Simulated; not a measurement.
**Which arrangement of a defect in rutile TiO2 is lowest?**

Calculated with an electronic-structure code (density functional theory, PAW, plane waves); no spin–orbit coupling unless a column names it. Supercell Ti22Ge2O48, charge 0, a = 9.183 Å, b = 9.183 Å, c = 8.817 Å, α = 90.00°, β = 90.00°, γ = 90.00°, the single k point (¼, ¼, ¼) without its symmetry partners. All starts hold the same atoms, so total energies compare directly. Each was relaxed with PBEsol in a fixed cell; other functionals are single points on PBEsol atoms.

Starts (places in fractions of the cell):
- start 1: Ge started on a Ti site and Ge started on a Ti site, 2.94 Å apart on the ideal sites at (0.500, 0.500, 0.333; 0.500, 0.500, 0.000)
- start 2: Ge started on a Ti site and Ge started on a Ti site, 7.13 Å apart on the ideal sites at (0.500, 0.500, 0.333; 0.000, 0.000, 0.000)
- start 3: Ge started on a Ti site and Ge started on a Ti site, 4.59 Å apart on the ideal sites at (0.500, 0.500, 0.333; 0.000, 0.500, 0.333)
- start 4: Ge started on a Ti site and Ge started on a Ti site, 3.56 Å apart on the ideal sites at (0.500, 0.500, 0.333; 0.250, 0.250, 0.167)

Problem. Which start is likely to end lowest, and by about how much?

Solution. PBEsol: start 1, by 0.09 eV over the next; HSE06: start 1, by 0.06 eV over the next.

| start | PBEsol energy above the lowest (eV) | HSE06 energy above the lowest (eV) | moment (μB; PBEsol, HSE06) | nearest atoms at the end (Å) |
| --- | --- | --- | --- | --- |
| start 1 | 0.00 | 0.00 | 0 (no spin) | O 1.90, O 1.90, O 1.90, O 1.91 |
| start 2 | 0.13 | 0.11 | 0 (no spin) | O 1.89, O 1.89, O 1.90, O 1.90 |
| start 3 | 0.12 | 0.09 | 0 (no spin) | O 1.89, O 1.89, O 1.90, O 1.90 |
| start 4 | 0.09 | 0.06 | 0 (no spin) | O 1.89, O 1.89, O 1.90, O 1.90 |

The functionals agree on the lowest. By HSE06 the Boltzmann weight of the second against the lowest is about 0.5 at 1000 K, before site counts and vibrations. In start 3 the two lie half a cell apart, so each meets a partner on both sides. By HSE06, against the pair started farthest apart (start 2), the nearest (start 1) lies 0.11 eV lower; the far pair isn't yet free of its partner and images.

Nearest atoms count from the first placed atom, else from the first vacant site. Each end is a point of small forces, not tested as a minimum, and a lower structure may exist that no start reached.

Wall times with 72 atoms in the input: PBEsol relaxation (4 runs), 11 to 53 s each; HSE06 single point (4 runs), 36 to 75 s each. They ran on one NVIDIA H100 GPU, with 2 threads of AMD EPYC 7R13. Launch command of the longest: `dft run in.yaml --threads 2 --pin off --max-ram 30400MiB --runs-dir r --events-out ev --progress --plain --backend cuda --devices 0, --max-vram 18GiB`. Each time covers all that its run computed. The hosts were shared, so the times are rough. The program was a development build.
